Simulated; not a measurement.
ScSi:
```xyz
2
Lattice="3.2822 0.0000 0.0000 0.0000 3.2822 0.0000 0.0000 0.0000 3.2822" Properties=species:S:1:pos:R:3 pbc="T T T"
Sc     0.0000     0.0000     0.0000
Si     1.6411     1.6411     1.6411
```

Relaxed with PBEsol. Special points in fractions of this cell's reciprocal vectors: Γ (0.000, 0.000, 0.000); X (0.000, 0.500, 0.000); M (0.500, 0.500, 0.000); R (0.500, 0.500, 0.500).

List the band energies nearest the Fermi level at these points for plane-wave PAW PBEsol.

In eV from the Fermi level; about four levels below and three above (degenerate sets whole), none deeper than 8.9 eV; points with the same levels are listed once.

```
k                    below           above
-  -----------------------  --------------
Γ              -1.04 -1.04  1.82 1.82 1.82
X  -8.21 -5.69 -0.12 -0.12  0.05 2.95 3.77
M  -7.34 -3.22 -3.22 -1.11  1.33 1.33 3.71
R  -4.42 -3.88 -3.88 -3.88  2.82 2.82 2.82
```

Space group Pm-3m (CsCl type). A made-up cell: these elements were put on the sites of a structure type; neither database checked (COD, Materials Project) lists it. Whether it is the stable phase at ambient conditions was not checked. The cell was relaxed with PBEsol under the symmetry of its start. At this level the phase is mechanically unstable. The run is not spin-polarised.

Potentials: the earlier of the program's two PAW sets. The files were generated under PBE; for other functionals the program regenerates the frozen cores, and for LDA and PBEsol the local potential too.
